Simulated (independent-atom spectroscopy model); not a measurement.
Microprobe k-ratios of Li₂GeF₆

Material: Li₂GeF₆, density 3.706 g/cm³ (from a DFT-relaxed cell). k-ratios are calculated against notional pure-element standards by Monte Carlo with 8000 tracks; absorption is included, secondary fluorescence is not, and H to Be give no line. Absorption of lines under 1 keV comes from tables that are poor there, so their k-ratios are uncertain by tens of per cent; lines near an edge of the matrix are ill-defined too.

Input settings:

```yaml
task: "epma"
elements: ["Li", "Ge", "F"]
counts: [2, 1, 6]
density: 3.706   # g/cm^3
beam_energy: 15.0   # keV
take_off_angle: 40   # deg
```

Beam 15 keV at normal incidence, take-off angle 40°.

```tsv
line	mass share (%)	k-ratio	k / mass fraction	escaping fraction	mean depth (nm)
Ge Lα	36.2	0.225	0.62	0.51	530
F Kα	56.9	0.451	0.79	0.55	550
```

Run: 0.53 s of CPU time on 1 thread of Intel(R) Xeon(R) Processor @ 2.60GHz (shared host), peak memory 0.87 GiB. The time includes the standards where they had not yet been cached.
